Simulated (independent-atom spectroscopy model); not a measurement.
Simulated without chemical shifts from Dirac-Slater cross sections, dipole angular factors and TPP-2M paths; analyser transmission is flat. The TPP-2M gap parameter is set to 0, which shortens the paths if the solid is an insulator. Listed are full shells bound by more than 14 eV, with kinetic energy above 150 eV and area above 1 % of the strongest (a doublet is listed only if both partners pass the cuts on binding and kinetic energy, and then whole if its stronger partner passes 1 %); Auger lines and the 2s levels of N, O and F are left out, and shallow levels are bands in real solids. Conditions: photon energy 1253.6 eV, 45° between source and analyser; density 4.883 g/cm³.

Question: Every element of the compound shows at least one peak. Which elements are present, and in what ratio?

```
binding energy (eV)  relative intensity
               22.3                 4.2
               37.4                 1.4
              115.1                50.0
              188.0                18.4
              217.6                17.0
              236.3                 7.9
              304.5                 6.1
              928.8               100.0
              948.3                66.6
```

In this model the signal per atom, relative to the largest, is 1.00 for the peak at 928.8, 0.0307 for the peak at 188.0.

Answer: PrB₆. Assignments: 22.3 Pr 5p, 37.4 Pr 5s, 115.1 Pr 4d, 188.0 B 1s, 217.6 Pr 4p3/2, 236.3 Pr 4p1/2, 304.5 Pr 4s, 928.8 Pr 3d5/2, 948.3 Pr 3d3/2. Intensity over signal per atom gives Pr 100.0/1.00 ≈ 100, B 18.4/0.0307 ≈ 600, in the ratio 1 : 6.
